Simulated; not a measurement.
Cd$_{3}$As$_{2}$ (space group Pn-3m)

```yaml
crystal:
  lattice:
    - [6.33312, 0.00000, 0.00000]
    - [0.00000, 6.33312, 0.00000]
    - [0.00000, 0.00000, 6.33312]
  atoms:
    - { symbol: Cd, position: [0.50000, 0.00000, 0.50000] }
    - { symbol: Cd, position: [0.50000, 0.00000, 0.00000] }
    - { symbol: Cd, position: [0.50000, 0.50000, 0.00000] }
    - { symbol: Cd, position: [0.00000, 0.50000, 0.00000] }
    - { symbol: Cd, position: [0.00000, 0.50000, 0.50000] }
    - { symbol: Cd, position: [0.00000, 0.00000, 0.50000] }
    - { symbol: As, position: [0.25000, 0.75000, 0.75000] }
    - { symbol: As, position: [0.75000, 0.75000, 0.25000] }
    - { symbol: As, position: [0.75000, 0.25000, 0.75000] }
    - { symbol: As, position: [0.25000, 0.25000, 0.25000] }
```

The slice is a {100} plane (indices of the conventional cell) through the point (0.000, 0.000, 0.500) (fractional), spanned by u = [100] and v = [010] in vectors of this cell: u (6.33 Å) and v (6.33 Å, at 90° to u). It covers one period; positions are fractions (u, v).

These are PBEsol (plane waves to 420 eV, PAW, scalar-relativistic) values and carry that method's errors. k mesh 8×8×8. Near the nuclei the fields are pseudised (PAW); where an atom keeps semicore shells as valence, they peak there. At this level the bands of Cd3As2 in this structure overlap by about 0.24 eV, so it has no gap. Cd3As2 was relaxed with its symmetry unable to fall. This structure of Cd3As2 comes from the Materials Project and wasn't matched to a measured cell, so whether it has been observed is unchecked.

Three fields on this plane, each scaled to ten steps between its own extremes (0 low, 9 high; the total valence density on a logarithmic scale, the potential cut 8 eV below its top; x marks points blanked near nuclei; v = 0 in the bottom row):

Map A
```
|xxxxx9766679xxxxxxxxx9766679xxxx|
|xxxxx9766679xxxxxxxxx9766679xxxx|
|xxxxx8766678xxxxxxxxx8766678xxxx|
|xxxx876666678xxxxxxx876666678xxx|
|x998766656667899x998766656667899|
|87776665556666777776666555666777|
|66666655555555666665555555566666|
|66666555555555444445555555556666|
|66666655555444443444445555566666|
|87776665554443333333444555666777|
|x9987665544433222223344455667899|
|xxxx8765544332211122334455678xxx|
|xxxxx86554332111111123345568xxxx|
|xxxxx97644322100000122344679xxxx|
|xxxxx97644321100000112344679xxxx|
|xxxxxx764332110000011233467xxxxx|
|xxxxx97644321100000112344679xxxx|
|xxxxx97644322100000122344679xxxx|
|xxxxx86554332111111123345568xxxx|
|xxxx8765544332211122334455678xxx|
|x9987665544433222223344455667899|
|87776665554443333333444555666777|
|66666655555444443444445555566666|
|66666555555555444445555555556666|
|66666655555555666665555555566666|
|87776665556666777776666555666777|
|x998766656667899x998766656667899|
|xxxx876666678xxxxxxx876666678xxx|
|xxxxx8766678xxxxxxxxx8766678xxxx|
|xxxxx9766679xxxxxxxxx9766679xxxx|
|xxxxx9766679xxxxxxxxx9766679xxxx|
|xxxxxx86668xxxxxxxxxxx86668xxxxx|
```

Map B
```
|xxxxx0034300xxxxxxxxx0034300xxxx|
|xxxxx0134310xxxxxxxxx0134310xxxx|
|xxxxx0245420xxxxxxxxx0245420xxxx|
|xxxx014555410xxxxxxx014555410xxx|
|x000135566542000x000245665531000|
|00124556666543210123456666554210|
|33345566666665544455666666655433|
|34455666777777766677777776665544|
|23345666777888888888887776665433|
|00124566778888888888888776654210|
|x0001456788899999999988876541000|
|xxxx0246788999999999998876420xxx|
|xxxxx03578899999999999887530xxxx|
|xxxxx02578899999999999887520xxxx|
|xxxxx01468899999999999886410xxxx|
|xxxxxx046889999999999988640xxxxx|
|xxxxx01468899999999999886410xxxx|
|xxxxx02578899999999999887520xxxx|
|xxxxx03578899999999999887530xxxx|
|xxxx0246788999999999998876420xxx|
|x0001456788899999999988876541000|
|00124566778888888888888776654210|
|23345666777888888888887776665433|
|34455666777777766677777776665544|
|33345566666665544455666666655433|
|00124556666543210123456666554210|
|x000135566542000x000245665531000|
|xxxx014555410xxxxxxx014555410xxx|
|xxxxx0245420xxxxxxxxx0245420xxxx|
|xxxxx0134310xxxxxxxxx0134310xxxx|
|xxxxx0034300xxxxxxxxx0034300xxxx|
|xxxxxx03320xxxxxxxxxxx02330xxxxx|
```

Map C
```
|xxxxx5333335xxxxxxxxx5333335xxxx|
|xxxxx4334434xxxxxxxxx4344334xxxx|
|xxxxx4344444xxxxxxxxx4444434xxxx|
|xxxx434455444xxxxxxx444554434xxx|
|x544344566544445x544445665443445|
|33334456776544344434456776544333|
|33344567888654433344568887654433|
|33445678999764433344679998765443|
|33445678999864332334689998765443|
|33344568999864221224689998654433|
|x5444456788653211123568876544445|
|xxxx4445666532100012356665444xxx|
|xxxxx44444432100000123444444xxxx|
|xxxxx43443221000000012234434xxxx|
|xxxxx54333210000000001233345xxxx|
|xxxxxx433211000000000112334xxxxx|
|xxxxx54333210000000001233345xxxx|
|xxxxx43443221000000012234434xxxx|
|xxxxx44444432100000123444444xxxx|
|xxxx4445666532100012356665444xxx|
|x5444456788653211123568876544445|
|33344568999864221224689998654433|
|33445678999864332334689998765443|
|33445678999764433344679998765443|
|33344567888654433344568887654433|
|33334456776544344434456776544333|
|x544344566544445x544445665443445|
|xxxx434455444xxxxxxx444554434xxx|
|xxxxx4344444xxxxxxxxx4444434xxxx|
|xxxxx4334434xxxxxxxxx4344334xxxx|
|xxxxx5333335xxxxxxxxx5333335xxxx|
|xxxxxx33333xxxxxxxxxxx33333xxxxx|
```

Problem. Assign the maps to these fields: electron localisation function (ELF); valence electron density; electrostatic potential energy of an electron, from the cell's mean.

Solution. A is the valence electron density; B is the electrostatic potential energy of an electron, from the cell's mean; C is the electron localisation function (ELF).
